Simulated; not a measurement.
# MoS2 with Cr replacing Mo, one structure, two calculations

Cell: a supercell of MoS2 (space group P6_3/mmc) built from a COD entry, with the ions relaxed around the defect (PBE).

```
Cr Mo S
1.0
     6.33800    0.00000    0.00000
    -3.16900    5.48887    0.00000
     0.00000    0.00000   12.32400
Cr Mo S
1 7 16
Direct
  0.16667 0.33333 0.25032
  0.16344 0.83172 0.25031
  0.66828 0.33656 0.25031
  0.66828 0.83172 0.25031
  0.33296 0.16704 0.75049
  0.33296 0.66593 0.75049
  0.83407 0.16704 0.75049
  0.83333 0.66667 0.75049
  0.16667 0.33333 0.62300
  0.16695 0.83348 0.62325
  0.66652 0.33305 0.62325
  0.66652 0.83348 0.62325
  0.32791 0.17209 0.12740
  0.32791 0.65582 0.12740
  0.84418 0.17209 0.12740
  0.83333 0.66667 0.12291
  0.16667 0.33333 0.87799
  0.16696 0.83348 0.87774
  0.66652 0.33304 0.87774
  0.66652 0.83348 0.87774
  0.32792 0.17208 0.37323
  0.32792 0.65584 0.37323
  0.84416 0.17208 0.37323
  0.83333 0.66667 0.37773
```

Atoms are numbered from 1 in the order listed; like atoms form one site, named after its first atom.

First run. Level of theory: DFT, PBE, plane waves and PAW, scalar-relativistic, collinear spin, 420 eV cutoff, Γ-centred 4×4×2 k-points, Fermi–Dirac smearing 0.01 eV, cell charge -1. Start moments as typed (μB): 3 on each Cr, none on the rest.

```tsv
site	atom	V_zz (10²¹ V/m²)	η	m (μB)
Cr	1	-5.01	0.00	0.67
Mo2	2	-7.90	0.05	-0.01
Mo3	3	-7.90	0.05	-0.01
Mo5	5	-6.85	0.02	0.01
Mo8	8	-7.03	0.00	0.01
S9	9	-5.08	0.00	0.00
S10	10	-5.17	0.02	0.00
S13	13	-5.34	0.09	-0.01
S14	14	-5.34	0.09	-0.01
S16	16	-4.99	0.00	0.00
S18	18	-5.16	0.02	0.00
S19	19	-5.16	0.02	0.00
```

Second run. The same atoms and settings, except that the functional is r2SCAN and the cutoff is 500 eV.

**Question.** What does the second run give?

**Answer.** 

```tsv
site	atom	V_zz	η	change of V_zz	m (μB)
Cr	1	-3.87	0.13	+1.14	1.40
Mo2	2	-7.53	0.20	+0.37	-0.11
Mo3	3	-7.93	0.39	-0.03	-0.03
Mo5	5	-7.63	0.00	-0.78	0.02
Mo8	8	-7.27	0.00	-0.24	0.04
S9	9	-5.28	0.00	-0.20	0.00
S10	10	-5.28	0.02	-0.11	0.00
S13	13	-5.06	0.04	+0.28	-0.04
S14	14	-5.00	0.16	+0.34	-0.04
S16	16	-4.97	0.04	+0.02	0.00
S18	18	-5.27	0.02	-0.11	0.00
S19	19	-5.27	0.02	-0.11	0.00
```

The largest change of V_zz is on Cr, from -5.01 to -3.87. In per cent, |V_zz| changes by -23 on Cr, -5 to +11 on Mo, -6 to +4 on S (all sites that start above 2). Where |V_zz| stays above 0.1 and the axes keep their order, η moves most on Mo3, from 0.05 to 0.39. On S14 V_xx and V_yy change places (or their axes turn by over 50°), so the two values of η hide a larger change. The absolute magnetisation of the cell goes from 1.1 to 2.6 μB.

The defect repeats with the cell of 24 atoms, so it feels its images: sites between two images don't show the values beside a lone defect, and zeros or small values of η there can come from the images' arrangement. Mo and S carry a gradient in the pure host already, so the values there aren't the defect's effect alone. A uniform background compensates the cell's charge. The defect cell has no gap above 0.1 eV on its mesh, so the values can hang on the smearing and the k-mesh. Without spin–orbit coupling (the program notes it for Mo) the gradients can shift by some per cent, and by up to a factor of two, as the program warns.
For the first run: The centre was started off its lattice site, so that it could distort. The run lost most of its start moments on Cr; a state with other moments may lie lower.
For the second run: The electronic state that the run reached has lower symmetry than the atoms (orbital or charge order), so like atoms can differ and cubic sites can carry a gradient. The program didn't check the stability of this electronic state in full, so a lower one may lie near.

Of two timed runs behind this (inputs of 24 atoms), the shorter took 3.2 min of wall time and the longer 11 min, on 4 threads of Intel Xeon Platinum 8259CL (Skylake/Cascade Lake). Launch command: `dft run input.yaml --threads 4 --pin off --max-ram 8192MiB --backend cpu --events-out ev --progress --plain --runs-dir out`. The machines were shared, so the times are rough. The program was a development build.
